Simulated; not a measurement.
# OsSi: energy against volume and a worked fit

```xyz
2
Lattice="2.9378 0.0000 0.0000 0.0000 2.9378 0.0000 0.0000 0.0000 2.9378" Properties=species:S:1:pos:R:3 pbc="T T T"
Os    0.0000    0.0000    0.0000
Si    1.4689    1.4689    1.4689
```

The cell comes from a database or a generator and needn't be the stable form of this composition.

The cell was scaled at fixed shape and fractions and run with an electronic-structure code, JTH PAW, cutoff 600 eV; PBEsol+U, k mesh 9 × 9 × 9 on the cell of 2 atoms, fermi-dirac occupations of 0.025 eV, no spin polarisation, no spin-orbit coupling. The potentials were made for PBE. Energies are those that the program minimises, any entropy of the smearing included. For a metal such a mesh isn't converged to the digits shown.

| V (Å³/atom) | energy over the lowest row (meV/atom) |
| --- | --- |
| 11.9168 | 48.43 |
| 12.1703 | 20.18 |
| 12.4239 | ? |
| 12.6774 | 0.00 |
| 12.9310 | 5.14 |
| 13.1845 | 18.57 |
| 13.4381 | 39.61 |

Fit the third-order Birch-Murnaghan form, give V0, B0 and B′, and predict the energy left open.

With y = (V0/V)^(2/3), E = E0 + (9 V0 B0/16) [(y - 1)³ B′ + (y - 1)² (6 - 4y)]. Least squares through the rows shown give V0 = 12.6651 Å³/atom, E0 = -0.01 meV, B0 = 306.7 GPa (1 eV/Å³ = 160.218 GPa) and B′ = 5.65, with a largest miss of 0.07 meV, so B0 and B′ are loose. At V = 12.4239 the form with these constants gives 4.58 meV; the run gave 4.50 meV an atom.

Run time: the PBEsol+U equation of state behind this (2 atoms in its input) needed 14 s (wall time) on one thread of AMD EPYC 7B13 (Zen 3). The host was shared, so the time is rough. The program was a development build.
